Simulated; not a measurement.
AlOF:
```cif
data_Al3F3O3
_chemical_formula_sum 'Al3 O3 F3'
_space_group_name_H-M_alt 'P1'
_space_group_IT_number 1
_space_group_name_Hall 'P 1'
_cell_length_a 4.82251
_cell_length_b 5.08831
_cell_length_c 5.37854
_cell_angle_alpha 83.334
_cell_angle_beta 77.568
_cell_angle_gamma 68.233
loop_
_atom_site_label
_atom_site_type_symbol
_atom_site_symmetry_multiplicity
_atom_site_Wyckoff_symbol
_atom_site_fract_x
_atom_site_fract_y
_atom_site_fract_z
_atom_site_occupancy
Al1 Al 1 a 0.48710 0.53143 0.80486 1
Al2 Al 1 a 0.90798 0.44081 0.25472 1
Al3 Al 1 a 0.56638 0.02671 0.49845 1
O1 O 1 a 0.43206 0.87786 0.77577 1
F1 F 1 a 0.69418 0.37075 0.04884 1
O2 O 1 a 0.84462 0.78139 0.30763 1
F2 F 1 a 0.16544 0.45242 0.93249 1
F3 F 1 a 0.24276 0.18996 0.34626 1
O3 O 1 a 0.65949 0.32866 0.53099 1
```

Relaxed at zero pressure with plane-wave PAW r²SCAN.

The volume is raised by 9 % and shape and atoms relax at that volume. What pressure results, and how do the axes share the change?

-4.5 GPa; a 4.5 %, b 1.7 %, c 3.1 %; the energy rises by 16 meV/atom.

The gap sampled on the k-mesh is 4.82 eV before. And after?

4.49 eV.

Give the new structure.


Space group P1 (No. 1); a = 5.0382 Å, b = 5.1731 Å, c = 5.5476 Å, α = 82.49°, β = 75.99°, γ = 68.48°

| atom | site | symmetry | x | y | z |
|---|---|---|---|---|---|
| Al | 1a | 1 | 0.5046 | 0.5166 | 0.8028 |
| Al | 1a | 1 | 0.9032 | 0.4451 | 0.2563 |
| Al | 1a | 1 | 0.5522 | 0.0294 | 0.4931 |
| O | 1a | 1 | 0.4395 | 0.8610 | 0.7622 |
| F | 1a | 1 | 0.7172 | 0.3789 | 0.0360 |
| O | 1a | 1 | 0.8058 | 0.7909 | 0.2922 |
| F | 1a | 1 | 0.1968 | 0.4367 | 0.9555 |
| F | 1a | 1 | 0.2225 | 0.2213 | 0.3741 |
| O | 1a | 1 | 0.6582 | 0.3201 | 0.5278 |

The phase is kept; no other phase was compared at this pressure.

The start of the workflow was typed in or built on a structure type; neither database checked (COD, Materials Project) lists it. Its standing as an ambient phase is unchecked. The cell was relaxed with r²SCAN; whether a distortion lowers the energy is not shown. The volume moved by -16 % from the start of the relaxation.

Potentials: the earlier of the program's two PAW sets. The files were generated under PBE; for other functionals the program regenerates the frozen cores, and for LDA and PBEsol the local potential too.
